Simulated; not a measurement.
**Question.** Each is relaxed and computed with DFT-PBE with PAW potentials. Which is the only metal?
(A) BN, zinc blende
(B) BP, P4_2/mnm (B on 4f, P on 4g)
(C) AlBN2, chalcopyrite
(D) Re2B, P6_3/mmc (B on 2c, Re on 2a, Re on 2d)

**Answer.** D, Re2B, P6_3/mmc (B on 2c, Re on 2a, Re on 2d). Re2B: metal; BN: gap 4.46 eV (indirect); AlBN2: gap 2.89 eV (direct); BP: gap 0.47 eV (indirect). Constructed cells (a structure type filled with these elements, in neither database checked): Re2B, P6_3/mmc (B on 2c, Re on 2a, Re on 2d). Typed or built starts, not in the databases checked: AlBN2, chalcopyrite; BP, P4_2/mnm (B on 4f, P on 4g). Not the usual ambient phase: BP, P4_2/mnm (B on 4f, P on 4g). All cells were relaxed under the symmetry of their starts (and spin orders); stability against distortions was not tested throughout. Rows with no word on spin ran without spin polarisation. Scalar-relativistic: spin–orbit coupling is off unless named, which matters more the heavier the elements.

Potentials: the earlier of the program's two PAW sets.
